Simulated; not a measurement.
hypothetical WSi₂ (space group Fddd)

```
CELL_PARAMETERS angstrom
      0.00000     3.97406     4.48659
      2.29550     0.00000     4.48659
      2.29550     3.97406     0.00000
ATOMIC_POSITIONS crystal
  Si 0.66352 0.33648 0.66352
  Si 0.33648 0.66352 0.33648
  Si 0.58648 0.91352 0.58648
  Si 0.91352 0.58648 0.91352
  W  0.00000 0.00000 0.00000
  W  0.25000 0.25000 0.25000
```

The slice is a (001) plane (indices of the conventional cell) through the point (0.913, 0.587, 0.913) (fractional), spanned by u = [1 -1 0] and v = [-1 1 2] in vectors of this cell: u (4.59 Å) and v (7.95 Å, at 90° to u). It covers one period; positions are fractions (u, v).

Calculation: PBE (plane waves to 420 eV, PAW, scalar-relativistic). k mesh 13×13×13. Inside the PAW spheres the values are not all-electron values, and peaks at nuclei hang on which shells count as valence. Spin-orbit coupling is left out, though W is heavy. WSi2 is run without spin polarisation. WSi2 was placed on the given prototype; in this space group it isn't among the measured cells at hand, so it is a hypothetical phase, unless it forms under other conditions; the measured ambient cells at hand have space group No. 139. WSi2 was relaxed with its symmetry unable to fall.

Three fields on this plane, each scaled to ten steps between its own extremes (0 low, 9 high; the total valence density on a logarithmic scale, the potential cut 8 eV below its top; x marks points blanked near nuclei; v = 0 in the bottom row):

Map A
```
|xxxx65578998778xxx|
|xxxx546xxxxx877xxx|
|xxx645xxxxxxx778xx|
|x97545xxxxxxx87789|
|654457xxxxxxxx7666|
|000258xxxxxxxx7310|
|xx0038xxxxxxx9500x|
|xxxx169xxxxxx710xx|
|xxxx0367xxx7730xxx|
|xxxx01455555410xxx|
|xxxx00355445410xxx|
|xxxx02676x66630xxx|
|xxxx059xxxxx861xxx|
|xxx038xxxxxxx830xx|
|000269xxxxxxx85200|
|444579xxxxxxx75434|
|998778xxxxxxx65578|
|xxx877xxxxxxx546xx|
|xxxx778xxxxx645xxx|
|xxxx87789x97545xxx|
|xxxxx7666654457xxx|
|xxxxx7310000258xxx|
|xxxx9500xxx0038xxx|
|xxxx710xxxxxx169xx|
|xx7730xxxxxxx0367x|
|555410xxxxxxx01455|
|445410xxxxxxx00355|
|x66630xxxxxxx02676|
|xxx861xxxxxxx059xx|
|xxxx830xxxxx038xxx|
|xxxx85200000269xxx|
|xxxx75434444579xxx|
```

Map B
```
|xxxx10013442112xxx|
|xxxx001xxxxx212xxx|
|xxx100xxxxxxx212xx|
|x42001xxxxxxx21124|
|331001xxxxxxxx1123|
|542112xxxxxxxx2134|
|xx9423xxxxxxx4348x|
|xxxx433xxxxxx349xx|
|xxxx7211xxx2226xxx|
|xxxx92000000027xxx|
|xxxx92000000028xxx|
|xxxx73222x11126xxx|
|xxxx533xxxxx324xxx|
|xxx534xxxxxxx325xx|
|764224xxxxxxx31135|
|332113xxxxxxx20012|
|442112xxxxxxx10013|
|xxx212xxxxxxx001xx|
|xxxx212xxxxx100xxx|
|xxxx21124x42001xxx|
|xxxxx1123331001xxx|
|xxxxx2134542112xxx|
|xxxx4348xxx9423xxx|
|xxxx349xxxxxx433xx|
|xx2226xxxxxxx7211x|
|000027xxxxxxx92000|
|000028xxxxxxx92000|
|x11126xxxxxxx73222|
|xxx324xxxxxxx533xx|
|xxxx325xxxxx534xxx|
|xxxx31135764224xxx|
|xxxx20012332113xxx|
```

Map C
```
|xxxx38974346883xxx|
|xxxx586xxxxx475xxx|
|xxx476xxxxxxx574xx|
|x25895xxxxxxx28852|
|668994xxxxxxxx8987|
|135884xxxxxxxx8863|
|xx0375xxxxxxx3640x|
|xxxx363xxxxxx640xx|
|xxxx0674xxx3760xxx|
|xxxx06997678970xxx|
|xxxx06998789970xxx|
|xxxx06852x25870xxx|
|xxxx264xxxxx463xxx|
|xxx165xxxxxxx562xx|
|004783xxxxxxx38741|
|668982xxxxxxx28986|
|346883xxxxxxx38974|
|xxx475xxxxxxx586xx|
|xxxx574xxxxx476xxx|
|xxxx28852x25895xxx|
|xxxxx8987668994xxx|
|xxxxx8863135884xxx|
|xxxx3640xxx0375xxx|
|xxxx640xxxxxx363xx|
|xx3760xxxxxxx0674x|
|678970xxxxxxx06997|
|789970xxxxxxx06998|
|x25870xxxxxxx06852|
|xxx463xxxxxxx264xx|
|xxxx562xxxxx165xxx|
|xxxx38741004783xxx|
|xxxx28986668982xxx|
```

Problem. Assign the maps to these fields: electron localisation function (ELF); valence electron density; electrostatic potential energy of an electron, from the cell's mean.

Solution. A is the electron localisation function (ELF); B is the valence electron density; C is the electrostatic potential energy of an electron, from the cell's mean.
